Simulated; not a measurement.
# Ca structure problem

This cell was written in a non-standard basis with a shifted origin.

```xyz
4
Lattice="4.3092 4.3092 0.0000 0.0000 8.6184 0.0000 4.3092 4.3092 8.6184" Properties=species:S:1:pos:R:3 pbc="T T T"
Ca     3.3963     4.5914     3.0152
Ca     7.7055    13.2097     7.3244
Ca     1.2417     2.4368     0.8606
Ca     5.5509    11.0552     5.1698
```

Task: Find the space group, the conventional cell and the occupied Wyckoff positions.

Result: Cubic, point group m-3m, Pearson symbol cF8, diamond structure; the primitive cell holds 2 atoms. Sites, in one of the equivalent choices of origin:

Space group Fd-3m, origin choice 1 (No. 227); a = b = c = 8.618 Å, α = β = γ = 90.00°

```
atom  site  symmetry       x       y       z
----  ----  --------  ------  ------  ------
Ca      8a      -43m  0.0000  0.0000  0.0000
```

Relaxed structure: PBE, not spin-polarised, no dispersion term. This is a model phase: the elements were set into a structure type, and it need not exist. Worked out with spglib and pymatgen to 0.01 Å.
